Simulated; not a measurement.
NaI (rock salt, Fm-3m) at seven volumes, the unnamed program at the LDA level (PAW), scaled uniformly. One row is withheld.

```
V (Å³/atom)  P (GPa)  gap on the k-mesh (eV)
-----------  -------  ----------------------
27.894          2.46                    3.95
28.814          1.50                    3.83
29.733          0.69                    3.72
30.653          0.01                    3.62
31.573         -0.57                    3.53
32.492         -1.05                    3.45
33.412             ?                       ?
```

Task: Fit the shown pressures and predict the withheld one.

Result: P = (3/2)B₀(x^(7/2) − x^(5/2))[1 + (3/4)(B′ − 4)(x − 1)] with x = (V₀/V)^(2/3). Least squares on the six rows gives V₀ = 30.665 Å³/atom, B₀ = 20.8 GPa, B′ = 4.68. At V = 33.412, x = 0.9444 and P = -1.46 GPa. The run itself gave -1.45 GPa.

Task: Do the same for the gap.

Result: A parabola in y = ln(V/V₀) gives E_g = 3.62 + (-3.1)y + (4)y² eV; at y = 0.0858 that is 3.38 eV. The run gave 3.37 eV.

The LDA relaxation kept the symmetry of its start; phonons on a q-mesh show no instability. Spin–orbit coupling is left out wherever it is not named.

Potentials: the later of the program's two PAW sets.
